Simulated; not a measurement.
Task: Each is relaxed and computed with PBEsol in a plane-wave PAW code. Which is the only one with a gap?
A. Al3GaN4, P-43m (Al on 3c, Ga on 1a, N on 4e)
B. In2GaAs3, I-4m2 (In on 4e, Ga on 2a, As on 2d, As on 4f)
C. Ga2BiAs, R3m (Ga on 3a, Ga on 3a, Bi on 3a, As on 3a)
D. Ti3AlC, anti-perovskite

Result: A, Al3GaN4, P-43m (Al on 3c, Ga on 1a, N on 4e). Al3GaN4: gap 3.32 eV; Ga2BiAs: metal; Ti3AlC: metal; In2GaAs3: metal in PBEsol, which closes the small gaps of InAs-rich compounds; real (In,Ga)As alloys are semiconductors. Standing as an ambient phase not checked: Al3GaN4, P-43m (Al on 3c, Ga on 1a, N on 4e); Ga2BiAs, R3m (Ga on 3a, Ga on 3a, Bi on 3a, As on 3a); Ti3AlC, anti-perovskite; In2GaAs3, I-4m2 (In on 4e, Ga on 2a, As on 2d, As on 4f). Perhaps ordered models of mixed-site phases: Ga2BiAs, R3m (of Ga(As,Bi)); Al3GaN4, P-43m (Al on 3c, Ga on 1a, N on 4e); In2GaAs3, I-4m2 (In on 4e, Ga on 2a, As on 2d, As on 4f). All cells were relaxed under the symmetry of their starts (and spin orders); stability against distortions was not tested throughout. Rows with no word on spin ran without spin polarisation. Scalar-relativistic: spin–orbit coupling is off unless named, which matters more the heavier the elements.

Potentials: the later of the program's two PAW sets.
